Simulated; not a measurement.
The lowest calculated structure of Si and denser ones, each relaxed at zero pressure. These are r2SCAN+rVV10 (plane waves to 500 eV, PAW, scalar-relativistic) values and carry that method's errors.

```json
[
 {"structure": "Fd-3m, cF8, diamond type", "E − E(first row) (eV/atom)": "0", "V (Å³/atom)": "20.07"},
 {"structure": "Pm-3m, cP1", "E − E(first row) (eV/atom)": "0.44", "V (Å³/atom)": "16.08"},
 {"structure": "P6₃/mmc, hP12", "E − E(first row) (eV/atom)": "0.50", "V (Å³/atom)": "19.19"}
]
```

Question: Estimate from H = E + PV, with the volumes held at these values, the pressure at which each denser structure becomes favourable. Which of these comes first?

Answer: The enthalpies cross at P = ΔE / (−ΔV); 1 eV/Å³ is 160.2 GPa.
- Pm-3m, cP1: 0.44 / (20.07 − 16.08) × 160.2 ≈ 18 GPa
- P6₃/mmc, hP12: 0.50 / (20.07 − 19.19) × 160.2 ≈ 91 GPa (too high for this estimate to mean much)

First among these: Pm-3m, cP1, near 18 GPa. This leaves out the compression of both phases, so the common tangent of the full E(V) curves can lie elsewhere, the more so the higher the pressure; energy differences of these cells are good to about 0.01 eV/atom.

Measured, Si leaves this structure for the β-tin structure near 12 GPa (as listed in arXiv:1906.07825). No row of this table was matched to that structure.

Each run could gain symmetry but not lose that of its start, so entries can be saddle points. From databases, or of a type measured for this composition: Fd-3m, cF8, diamond type; the others are generated cells (placed on structure types, drawn at random, substituted or restacked) that were not matched to a known phase here. Static energies at zero pressure. No spin polarisation in the result.
